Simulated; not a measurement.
Input:

Input:
```yaml
crystal:
  lattice:
    - [0.0, 6.1704367767, 13.0948726789]
    - [4.3824376332, 0.0, 13.0948726789]
    - [4.3824376332, 6.1704367767, 0.0]
  atoms:
    - { symbol: Y, position: [0.3330742234, 0.3330742234, 0.1669257766] }
    - { symbol: Y, position: [0.1669257766, 0.1669257766, 0.3330742234] }
    - { symbol: Y, position: [0.9169257766, 0.9169257766, 0.0830742234] }
    - { symbol: Y, position: [0.0830742234, 0.0830742234, 0.9169257766] }
    - { symbol: Y, position: [0.9989631181, 0.9989631181, 0.5010368819] }
    - { symbol: Y, position: [0.5010368819, 0.5010368819, 0.9989631181] }
    - { symbol: Y, position: [0.2510368819, 0.2510368819, 0.7489631181] }
    - { symbol: Y, position: [0.7489631181, 0.7489631181, 0.2510368819] }
    - { symbol: Te, position: [0.0008660257, 0.4991339743, 0.4991339743] }
    - { symbol: Te, position: [0.4991339743, 0.0008660257, 0.0008660257] }
    - { symbol: Te, position: [0.2491339743, 0.7508660257, 0.7508660257] }
    - { symbol: Te, position: [0.7508660257, 0.2491339743, 0.2491339743] }
    - { symbol: Te, position: [0.6651175394, 0.1700679627, 0.8361452119] }
    - { symbol: Te, position: [0.1700679627, 0.6651175394, 0.3286692859] }
    - { symbol: Te, position: [0.3286692859, 0.8361452119, 0.1700679627] }
    - { symbol: Te, position: [0.8361452119, 0.3286692859, 0.6651175394] }
    - { symbol: Te, position: [0.5848824606, 0.0799320373, 0.4138547881] }
    - { symbol: Te, position: [0.0799320373, 0.5848824606, 0.9213307141] }
    - { symbol: Te, position: [0.9213307141, 0.4138547881, 0.0799320373] }
    - { symbol: Te, position: [0.4138547881, 0.9213307141, 0.5848824606] }
kpoints:
  mp_grid: { grid: [4, 4, 4] }
hamiltonian:
  xc: r2scan
  pseudopotentials: { kind: paw }
scf:
  occupations: { method: gaussian, width: 0.01 }
relax:
  f_tol: 0.01
  max_steps: 60
  cell: { stress_tol: 0.004 }
output: { eigenvalues: true }
```

Output (shortened):

```
Pseudopotential: Y, paw, valence charge 11
Pseudopotential: Te, paw, valence charge 16
Functional definition: r2SCAN
Crystal: 20 atoms, lattice volume = 708.211 Å³
Basis set: ecut = 500 eV, 17991 PW (Γ), exchange–correlation on 432×432×240 points (64 copies of the dense FFT grid, shifted against one another)
Bands: 168, of which v1, the nominal top of the filled ones, is band 140 counted from 1 (139 counted from 0)
Symmetry: 8 space group operations
Space group: Fddd (ITA 70), of the structure as read, at distance tolerance 8.9e-5 Å
k-points: 18 of 64
SCF iter   1: F=—  HF=-114849.674000 eV  |F-HF|=—  |Δ(HF+E_count)|=         —  Δρ=4.96e-3  dr2=4.83e-1  dr2_τ=5.55e-2  ethr=1.77e-3  ⟨swp⟩=6.1  Hψ=11095  notcnv=0  defer=2
preconditioner: auto → Resta (q_TF=auto, 2.337 Å⁻¹)
SCF iter   2: F=—  HF=-114849.819535 eV  |F-HF|=—  |Δ(HF+E_count)|=   1.46e-1  Δρ=2.65e-3  dr2=1.07e-1  dr2_τ=3.47e-3  ethr=1.72e-4  ⟨swp⟩=3.0  Hψ=4529  notcnv=0  defer=402
SCF iter   3: F=—  HF=-114849.806243 eV  |F-HF|=—  |Δ(HF+E_count)|=   1.33e-2  Δρ=6.11e-4  dr2=1.87e-3  dr2_τ=1.93e-4  ethr=3.82e-5  ⟨swp⟩=3.0  Hψ=4122  notcnv=0  defer=402
SCF iter   4: F=—  HF=-114849.807243 eV  |F-HF|=—  |Δ(HF+E_count)|=   1.00e-3  Δρ=1.69e-4  dr2=2.82e-4  dr2_τ=1.05e-5  ethr=6.67e-7  ⟨swp⟩=2.0  Hψ=4020  notcnv=0  defer=402
SCF iter   5: F=—  HF=-114849.807313 eV  |F-HF|=—  |Δ(HF+E_count)|=   7.06e-5  Δρ=3.18e-5  dr2=2.39e-5  dr2_τ=3.43e-7  ethr=1.01e-7  ⟨swp⟩=3.0  Hψ=5142  notcnv=0  defer=402
SCF iter   6: F=—  HF=-114849.807789 eV  |F-HF|=—  |Δ(HF+E_count)|=   4.76e-4  Δρ=1.46e-5  dr2=2.83e-6  dr2_τ=5.69e-8  ethr=8.53e-9  ⟨swp⟩=2.0  Hψ=3626  notcnv=0  defer=402
SCF iter   7: F=—  HF=-114849.807790 eV  |F-HF|=—  |Δ(HF+E_count)|=   8.09e-7  Δρ=3.87e-6  dr2=2.56e-7  dr2_τ=7.90e-9  ethr=1.01e-9  ⟨swp⟩=2.6  Hψ=4370  notcnv=0  defer=402
SCF iter   8: F=-114849.807790 eV  HF=-114849.807790 eV  |F-HF|=4.92e-9  |Δ(HF+E_count)|=   1.30e-7  Δρ=1.38e-6  dr2=2.68e-8  dr2_τ=1.19e-9  ethr=3.57e-11  ⟨swp⟩=12.8  Hψ=14955  notcnv=0
SCF 1 converged in 8 iterations: F = -114849.807790 eV  dr2 = 2.68e-8
relax step   1: F+E_penalty+E_count = -114849.80778988 eV  Δ(F+E_penalty+E_count) = +0.000e0 eV  max|allowed force component| = 1.900e-3 eV/Å  Δτ_max = 0.0000 Å  P = +0.002 GPa  Ω = 708.211 Å³  (8 SCF iters, dr2 threshold 1.00e-7 eV, accepted)
Crystal: 20 atoms, lattice volume = 708.211 Å³
iter 1 solved again at ethr=1.42e-7 eV; its pass at ethr=3.10e-3 eV (dr2=3.97e-4 eV) is discarded
SCF iter   1: F=—  HF=-114849.807336 eV  |F-HF|=—  |Δ(HF+E_count)|=         —  Δρ=1.29e-6  dr2=2.84e-8  dr2_τ=8.13e-10  ethr=1.42e-7  ⟨swp⟩=4.0  Hψ=20614  notcnv=0
preconditioner: auto → Resta (q_TF=auto, 2.337 Å⁻¹)
SCF iter   2: F=—  HF=-114849.807790 eV  |F-HF|=—  |Δ(HF+E_count)|=   4.54e-4  Δρ=9.02e-7  dr2=7.66e-9  dr2_τ=1.19e-9  ethr=1.01e-11  ⟨swp⟩=3.3  Hψ=8070  notcnv=0
SCF iter   3: F=—  HF=-114849.807790 eV  |F-HF|=—  |Δ(HF+E_count)|=   4.69e-9  Δρ=3.03e-7  dr2=1.49e-9  dr2_τ=3.72e-10  ethr=2.74e-12  ⟨swp⟩=2.0  Hψ=5400  notcnv=0
SCF iter   4: F=—  HF=-114849.807790 eV  |F-HF|=—  |Δ(HF+E_count)|=   1.08e-9  Δρ=1.67e-7  dr2=5.04e-10  dr2_τ=1.66e-11  ethr=1.00e-12  ⟨swp⟩=2.1  Hψ=3264  notcnv=0
SCF iter   5: F=—  HF=-114849.807790 eV  |F-HF|=—  |Δ(HF+E_count)|=  5.38e-10  Δρ=7.16e-8  dr2=3.32e-11  dr2_τ=2.72e-12  ethr=1.00e-12  ⟨swp⟩=2.0  Hψ=3226  notcnv=0
SCF iter   6: F=—  HF=-114849.807790 eV  |F-HF|=—  |Δ(HF+E_count)|=  4.37e-11  Δρ=1.98e-8  dr2=2.49e-12  dr2_τ=4.39e-13  ethr=1.00e-12  ⟨swp⟩=1.0  Hψ=3024  notcnv=0
SCF iter   7: F=-114849.807790 eV  HF=-114849.807790 eV  |F-HF|=2.91e-11  |Δ(HF+E_count)|=  1.46e-11  Δρ=3.82e-9  dr2=1.23e-13  dr2_τ=7.28e-15  ethr=1.00e-12  ⟨swp⟩=5.9  Hψ=10333  notcnv=0
SCF 2 converged in 7 iterations: F = -114849.807790 eV  dr2 = 1.23e-13
relax step   2: F+E_penalty+E_count = -114849.80778989 eV  Δ(F+E_penalty+E_count) = -1.276e-8 eV  max|allowed force component| = 1.897e-3 eV/Å  Δτ_max = 0.0000 Å  P = +0.002 GPa  Ω = 708.211 Å³  stress off target by 3.91e-3 GPa  SCF on the basis re-selected …
basis re-selected at this cell: Δ(F+E_penalty+E_count) = -1.276e-8 eV, ΔP =  0.000 GPa vs the last step
the relaxation is at rest under the 8 symmetry operations that the run kept from its start: a minimum is not shown …
SCF converged after 7 iterations
Free energy (F): -114849.807790 eV
Harris-Foulkes:  -114849.807790 eV  (|F-HF|=2.91e-11)
Internal energy: -114849.807790 eV  (E = F + TS)
E sigma→0 (E₀):  -114849.807790 eV
Fermi energy:    7.852240 eV
--- Per-component energies (eV) ---
  E_band       = -4554.780345
  E_kinetic    = 4597.567692
  E_local      = -22862.059454  (includes V_loc(G=0)·N_el)
  E_nonlocal   = -3324.681773
  E_hartree    = 12543.671726
  E_xc         = -2735.124734
  E_vxc        = -3124.276525  (∫ρ·V_xc dr)
  E_paw        = -78976.537457  (= ΣΔE_a)
  E_vpaw       = -5105.918816  (= ΣTr[D̂ρ^β])
  E_aug_tail   = -0.000438  (compensation charges beyond the density's cutoff)
  E_vtau       = 177.245517  (kinetic-family band-sum trace: ∫τ·v_τ [+ j·A + Jᵃ·Aᵃ] dr)
  E_ewald      = -24094.829990
  E_core_change = 2.186638  (= ΣΔE_core)
  E_smearing   =  0.000000  (= −TS)
  E_closure    =  0.000000  (closes the sum)
  Σ components = -114849.807790   (vs F -114849.807790, Δ=0.00e0)
  [band-id]    e_kinetic+e_local+e_nonlocal+2·e_hartree+e_vxc+e_vpaw+e_augmentation_tail+e_vtau = -4554.780345   (vs E_band -4554.780345, Δ=3.34e-8)
--- Forces (eV/Å), atoms counted from 1 ---
  atom   1  Y      0.00000000     0.00000000     0.00140335
  atom   2  Y      0.00000000     0.00000000    -0.00140335
  atom   3  Y      0.00000000     0.00000000    -0.00140335
  atom   4  Y      0.00000000     0.00000000     0.00140335
  atom   5  Y      0.00000000     0.00000000    -0.00189717
  atom   6  Y      0.00000000     0.00000000     0.00189717
  atom   7  Y      0.00000000     0.00000000     0.00189717
  atom   8  Y      0.00000000     0.00000000    -0.00189717
  atom   9  Te    -0.00102591     0.00000000     0.00000000
  atom  10  Te     0.00102591     0.00000000     0.00000000
  atom  11  Te     0.00102591     0.00000000     0.00000000
  atom  12  Te    -0.00102591     0.00000000     0.00000000
  atom  13  Te    -0.00094867     0.00001436    -0.00044328
  atom  14  Te     0.00094867    -0.00001436    -0.00044328
  atom  15  Te    -0.00094867    -0.00001436     0.00044328
  atom  16  Te     0.00094867     0.00001436     0.00044328
  atom  17  Te     0.00094867    -0.00001436     0.00044328
  atom  18  Te    -0.00094867     0.00001436     0.00044328
  atom  19  Te     0.00094867     0.00001436    -0.00044328
  atom  20  Te    -0.00094867    -0.00001436    -0.00044328
  max |Σ_I F_I| component: 3.79e-19 eV/Å
--- Stress (GPa, compression-positive) ---
        0.002857       0.000000       0.000000
        0.000000      -0.000986       0.000000
        0.000000       0.000000       0.003909
  P = ⅓ Tr σ = 0.0019 GPa (0.019 kbar)
--- Band table (eV; the first three rows and the last of 18) ---
  k-point 0: bands = ["-37.0620", "-37.0620", "-37.0603", "-37.0603", "-36.9103", "-36.9096", "-36.9089", "-36.9081", "-29.1370", "-29.1368", "-29.1367", "-29.1365", "-29.1363", "-29.1363", "-29.1358", "-29.1354", "-29.1105", "-29.1103", "-29.1099", …
  k-point 1: bands = ["-37.0618", "-37.0618", "-37.0606", "-37.0606", "-36.9102", "-36.9095", "-36.9089", "-36.9082", "-29.1368", "-29.1367", "-29.1366", "-29.1365", "-29.1364", "-29.1363", "-29.1359", "-29.1356", "-29.1103", "-29.1102", "-29.1098", …
  k-point 2: bands = ["-37.0612", "-37.0612", "-37.0612", "-37.0612", "-36.9101", "-36.9094", "-36.9091", "-36.9083", "-29.1366", "-29.1366", "-29.1365", "-29.1364", "-29.1363", "-29.1362", "-29.1361", "-29.1360", "-29.1100", "-29.1100", "-29.1099", …
  k-point 17: bands = ["-37.0620", "-37.0620", "-37.0603", "-37.0603", "-36.9100", "-36.9100", "-36.9084", "-36.9084", "-29.1369", "-29.1369", "-29.1366", "-29.1366", "-29.1364", "-29.1364", "-29.1355", "-29.1355", "-29.1104", "-29.1104", "-29.1099", …
--- Relaxed structure (1 steps of the walk, 1 accepted, 1 SCFs on fresh bases) ---
  F+E_penalty+E_count = -114849.80778989 eV   max|allowed force component| = 1.897e-3 eV/Å   (the final SCF, on the basis selected at the relaxed cell)
  cell:  # Å, volume = 708.2114 Å³
    - [0.0, 6.1704367767, 13.0948726789]
    - [4.3824376332, 0.0, 13.0948726789]
    - [4.3824376332, 6.1704367767, 0.0]
  atoms:
    - { symbol: Y, position: [0.3330742234000001, 0.3330742234, 0.16692577659999996] }
    - { symbol: Y, position: [0.16692577660000005, 0.16692577659999994, 0.33307422340000004] }
    - { symbol: Y, position: [0.9169257766, 0.9169257766, 0.08307422340000004] }
    - { symbol: Y, position: [0.0830742234, 0.0830742234, 0.9169257766] }
    - { symbol: Y, position: [0.9989631181000002, 0.9989631180999999, 0.5010368819] }
    - { symbol: Y, position: [0.5010368819000001, 0.5010368818999998, 0.9989631181] }
    - { symbol: Y, position: [0.2510368819000001, 0.2510368818999999, 0.7489631181] }
    - { symbol: Y, position: [0.7489631181000003, 0.7489631181, 0.25103688189999984] }
    - { symbol: Te, position: [0.0008660256999999949, 0.4991339743, 0.49913397430000006] }
    - { symbol: Te, position: [0.49913397430000006, 0.0008660256999999394, 0.0008660257000000504] }
    - { symbol: Te, position: [0.24913397430000006, 0.7508660256999999, 0.7508660257000002] }
    - { symbol: Te, position: [0.7508660257000002, 0.2491339742999999, 0.24913397430000006] }
    - { symbol: Te, position: [0.6651175394250002, 0.1700679627249999, 0.8361452119250002] }
    - { symbol: Te, position: [0.17006796272500008, 0.665117539425, 0.3286692859250001] }
    - { symbol: Te, position: [0.3286692859250001, 0.836145211925, 0.17006796272500002] }
    - { symbol: Te, position: [0.8361452119250001, 0.32866928592499994, 0.6651175394250002] }
    - { symbol: Te, position: [0.584882460575, 0.07993203727499992, 0.41385478807500004] }
    - { symbol: Te, position: [0.07993203727500003, 0.584882460575, 0.921330714075] }
    - { symbol: Te, position: [0.9213307140750001, 0.413854788075, 0.07993203727499998] }
    - { symbol: Te, position: [0.4138547880750001, 0.921330714075, 0.5848824605750002] }
```

Cost: about 9 core-minutes (a rough figure) on shared cores.

The workflow started from a Materials Project entry (that database holds measured and hypothetical structures alike); the Crystallography Open Database copy checked does not list it. Whether it is the stable phase at ambient conditions was not checked. The cell was relaxed with r²SCAN under the symmetry of its start; its stability against distortions is not shown here. The run is not spin-polarised. Scalar-relativistic: spin–orbit coupling is off unless named, which matters more the heavier the elements.

Potentials: the later of the program's two PAW sets.

The program is a plane-wave DFT code.
